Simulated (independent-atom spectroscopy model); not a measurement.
Model calculation of the refractive index n = 1 − δ + i β from Henke atomic scattering factors, independent atoms; the tables cover 30 eV to 30 keV.

The intended calculation: Cs₂IBrCl₆, density 3.096 g/cm³, photon energy 1486.7 eV.

Problem. This was typed. What does the program do?

```yaml
formula: Cs2IBrCl6
density: 3.096   # g/cm3
photon_energy: 1.4867   # eV
```

Solution. It refuses the input: photon energy outside the tables. The energy was typed in keV where eV is read. The sound input gives δ = 2.148e-04 and β = 5.868e-05.
